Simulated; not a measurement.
K$_{2}$S:
```xyz
3
Lattice="0.0000 3.6679 3.6679 3.6679 0.0000 3.6679 3.6679 3.6679 0.0000" Properties=species:S:1:pos:R:3 pbc="T T T"
K      1.8340     1.8340     1.8340
K      5.5019     5.5019     5.5019
S      0.0000     0.0000     0.0000
```

Relaxed with PBEsol.

Task: Decompose the optical modes at the zone centre into irreducible representations, and say which are infrared and Raman allowed.

Result: Point group m-3m: Γ_opt = T1u + T2g. Infrared: T1u. Raman: T2g.

Task: Assign frequencies (DFPT, PBEsol in a plane-wave PAW code; without the LO–TO term).

Result: T2g 127, T1u 165 cm⁻¹.

Space group Fm-3m (anti-fluorite). Symmetry was held in the PBEsol relaxation; of distortions, only those at the zone centre were tested.

Potentials: the later of the program's two PAW sets.
